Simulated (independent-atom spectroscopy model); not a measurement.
Sr₂GaCuSO₃: photoelectron survey

Material: Sr₂GaCuSO₃, density 5.348 g/cm³ (from a DFT-relaxed cell). Simulated without chemical shifts from Dirac-Slater cross sections, dipole angular factors and TPP-2M paths; analyser transmission is flat. The TPP-2M gap parameter is set to 0, which shortens the paths if the solid is an insulator. At this photon energy non-dipole terms are ignored and TPP-2M is extrapolated. Listed are full shells bound by more than 14 eV, with kinetic energy above 150 eV and area above 1 % of the strongest (a doublet is listed only if both partners pass the cuts on binding and kinetic energy, and then whole if its stronger partner passes 1 %); Auger lines and the 2s levels of N, O and F are left out, and shallow levels are bands in real solids.

Input settings:

```yaml
task: "xps"
elements: ["Sr", "Ga", "Cu", "S", "O"]
counts: [2, 1, 1, 1, 3]
density: 5.348   # g/cm^3
photon_energy: 2984.3   # eV
source_analyser_angle: 54.7   # deg
valence_electrons: 42
tpp_gap_parameter: 0.0   # eV
```

Conditions: photon energy 2984.3 eV, 54.7° between source and analyser.

Peaks as binding energy (eV) (assignment, relative intensity): 18.7 (Ga 3d, 1.3), 20.1 (Sr 4p3/2, 3.1), 21.6 (Sr 4p1/2, 1.7), 38.9 (Sr 4s, 2.4), 75.1 (Cu 3p3/2, 4.0), 77.3 (Cu 3p1/2, 2.1), 100.0 (Ga 3p3/2, 5.4), 103.5 (Ga 3p1/2, 2.9), 122.5 (Cu 3s, 3.7), 134.2 (Sr 3d5/2, 8.4), 136.0 (Sr 3d3/2, 5.8), 159.5 (Ga 3s, 4.4), 162.5 (S 2p3/2, 1.7), 163.6 (S 2p1/2, 0.87), 230.9 (S 2s, 4.3), 270.0 (Sr 3p3/2, 25.5), 280.3 (Sr 3p1/2, 13.6), 358.7 (Sr 3s, 14.9), 532.0 (O 1s, 16.3), 932.7 (Cu 2p3/2, 27.1), 952.3 (Cu 2p1/2, 14.2), 1096.7 (Cu 2s, 17.3), 1116.4 (Ga 2p3/2, 33.8), 1143.2 (Ga 2p1/2, 17.7), 1299.0 (Ga 2s, 18.3), 1940.0 (Sr 2p3/2, 100.0), 2007.0 (Sr 2p1/2, 50.6), 2216.0 (Sr 2s, 29.8), 2472.0 (S 1s, 19.9).
